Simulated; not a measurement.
LaNbN₃ (cubic perovskite, space group No. 221) at seven volumes, plane-wave PAW PBEsol, scaled uniformly. One row is withheld.

```tsv
V (Å³/atom)	P (GPa)
12.207	23.57
12.609	?
13.012	6.68
13.414	0.00
13.816	-5.79
14.219	-10.78
14.621	-15.07
```

Problem. Fit the shown pressures and predict the withheld one.

Solution. Third-order Birch–Murnaghan: P = (3/2)B₀(x^(7/2) − x^(5/2))[1 + (3/4)(B′ − 4)(x − 1)] with x = (V₀/V)^(2/3). Least squares on the six rows gives V₀ = 13.413 Å³/atom, B₀ = 207.4 GPa, B′ = 3.97. At V = 12.609, x = 1.0421 and P = 14.49 GPa. The run itself gave 14.43 GPa.

Space group Pm-3m (cubic perovskite). The start of the workflow was typed in or built on a structure type; neither database checked (COD, Materials Project) lists it. Its standing as an ambient phase is unchecked. The cell was relaxed with PBEsol under the symmetry of its start. At this level the phase is dynamically unstable (imaginary phonons). The workflow began spin-polarised and lost its moments. Spin–orbit coupling is left out wherever it is not named.

Potentials: the earlier of the program's two PAW sets. The files were generated under PBE; for other functionals the program regenerates the frozen cores, and for LDA and PBEsol the local potential too.
